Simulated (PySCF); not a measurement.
Data sheet of C3H4FNSi (SMILES F[Si@H]1C=CC=N1)

```
quantity                         value                   level  conditions
--------------------------  ----------  ----------------------  ----------
dipole moment                   3.13 D  B3LYP/def2-TZVP, PySCF         [1]
dipole moment                   2.97 D    PBE/def2-TZVP, PySCF         [1]
highest occupied level        -7.41 eV  B3LYP/def2-TZVP, PySCF         [1]
highest occupied level        -6.20 eV    PBE/def2-TZVP, PySCF         [1]
mean static polarisability  59.2 bohr³  B3LYP/def2-TZVP, PySCF         [1]
mean static polarisability  60.9 bohr³    PBE/def2-TZVP, PySCF         [1]
orbital gap                    4.82 eV  B3LYP/def2-TZVP, PySCF         [1]
orbital gap                    2.85 eV    PBE/def2-TZVP, PySCF         [1]
```

[1] gas phase, geometry ωB97X-D3(BJ)/def2-SVP.

Levels differ between rows, so values are not all on one footing.
